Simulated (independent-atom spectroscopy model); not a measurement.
# X-ray reflectivity of WSe₂ / Au / Nb₂O₅ / MgO / SiO₂

Simulated: specular X-ray reflectivity by Parratt recursion with Névot-Croce roughness and Henke factors; no beam divergence or background; θ is the grazing angle of incidence, not 2θ. Photon energy 10000 eV; layers from the top.

```csv
layer,density (g/cm³),thickness (nm),roughness of its top (nm)
WSe₂,8.95,13.2,0.67
Au,17.26,5.16,0.18
Nb₂O₅,4.42,37.6,0.18
MgO,3.48,42.4,0.66
SiO₂,2.2,substrate,0.9
```

```
θ (°)  log₁₀ R
 0.06    -0.01
 0.07    -0.01
 0.08    -0.01
 0.09    -0.01
  0.1    -0.01
 0.11    -0.02
 0.12    -0.02
 0.13    -0.02
 0.14    -0.02
 0.15    -0.02
 0.16    -0.02
 0.17    -0.03
 0.18    -0.03
 0.19    -0.03
  0.2    -0.03
 0.21    -0.04
 0.22    -0.04
 0.23    -0.04
 0.24    -0.05
 0.25    -0.06
 0.26    -0.06
 0.27    -0.07
 0.28    -0.08
 0.29    -0.10
  0.3    -0.12
 0.31    -0.15
 0.32    -0.20
 0.33    -0.29
 0.34    -0.45
 0.35    -0.68
 0.36    -1.00
 0.37    -1.06
 0.38    -0.81
 0.39    -0.62
  0.4    -0.56
 0.41    -0.54
 0.42    -0.51
 0.43    -0.52
 0.44    -0.57
 0.45    -0.62
```

The reflectivity stays below one half from 0.34° on. Away from its ends the grid shows 1 minimum deeper than 0.02 in log₁₀ R, and log₁₀ R is -0.6 at 0.45°. Above the critical angle this step would barely resolve the fastest fringes.
